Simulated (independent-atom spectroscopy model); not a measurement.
Computed as the mass-weighted sum of elemental attenuation coefficients from the Elam tables. Densities come from database cells, mostly DFT-relaxed, and some compounds are hypothetical. Photon energy 5 keV.

Q: Order these materials by μ/ρ (cm²/g), smallest first.
A. SrBrCl (3.581 g/cm³)
B. KBa₂Nb₃O₉ (5.811 g/cm³)
C. K₂PbO₂ (4.686 g/cm³)
D. Te₈RuCl₂ (5.877 g/cm³)
E. Na₃BeAlSi₂O₈ (2.588 g/cm³)
F. La₃SiBr₃ (4.944 g/cm³)

A: E (115.5), F (279.5), B (321.2), A (369.8), C (609.5), D (846.9).
